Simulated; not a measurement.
CaS (rock salt, Fm-3m) under volume change, PBE in a plane-wave PAW code, scaled uniformly.

```
V (Å³/atom)  E − E(relaxed) (meV/atom)  P (GPa)  gap on the k-mesh (eV)
-----------  -------------------------  -------  ----------------------
21.199                            39.3     6.52                    2.15
21.898                            16.5     4.00                    2.23
22.597                             3.9     1.84                    2.31
23.296                             0.0    -0.01                    2.38
23.995                             3.6    -1.59                    2.44
24.694                            13.6    -2.95                    2.50
25.393                            29.0    -4.11                    2.54
```

### Question
What does a third-order Birch–Murnaghan fit give for V₀, B₀ and B′?

### Answer
V₀ = 23.29 Å³/atom, B₀ = 57.0 GPa, B′ = 4.1.

### Question
How does the gap respond to pressure near equilibrium?

### Answer
dE_g/d ln V ≈ 2.2 eV, so dE_g/dP = −(dE_g/d ln V)/B₀ ≈ -38 meV/GPa (for the gap sampled on this mesh).

Symmetry was held in the PBE relaxation; phonons on a q-mesh show no instability.

Potentials: the later of the program's two PAW sets.
